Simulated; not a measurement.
# Nb4O5 — electrostatic potentials at the O nuclei

Cell: a Materials Project structure (computed, not necessarily an observed phase), taken as it stands.

Space group P4_2/nmc:1 (No. 137); a = 6.7156, c = 4.8418 Å.

| site | Wyckoff | site symmetry | x | y | z |
| --- | --- | --- | --- | --- | --- |
| Nb | 8g | .m. | 0.0000 | 0.2961 | 0.2957 |
| O9 | 8f | ..2 | 0.2864 | 0.2864 | 0.5000 |
| O11 | 2b | -4m2 | 0.0000 | 0.0000 | 0.5000 |

One atom of each set is listed.

Method: Kohn–Sham DFT, PBE, plane waves and PAW (field gradients read without the response of the frozen cores, which leaves them typically 4 to 6 % off), scalar-relativistic, 420 eV cutoff, Γ-centred 5×5×7 k-points, Fermi–Dirac smearing 0.05 eV.

The potential at a nucleus is that of all electrons and the other nuclei. A higher potential binds the core electrons more strongly, so differences between sites of one element are the initial-state part of core-level shifts.

(1) Rank the O sites by the potential at the nucleus, lowest first, and give each against the lowest.
A. O11: 4 Nb at 2.22 Å
B. O9: 4 Nb at 2.10–2.16 Å

## Answers

(1) A (0.00 V), B (0.52 V).

Timing: the run behind this (18 atoms in its input) needed 55 s on one thread of Arm Neoverse V1. The command was `dft run input.yaml --threads 1 --pin off --max-ram 2560MiB --backend cpu --events-out ev --progress --plain --runs-dir out`. The host was shared, and the program was a development build.
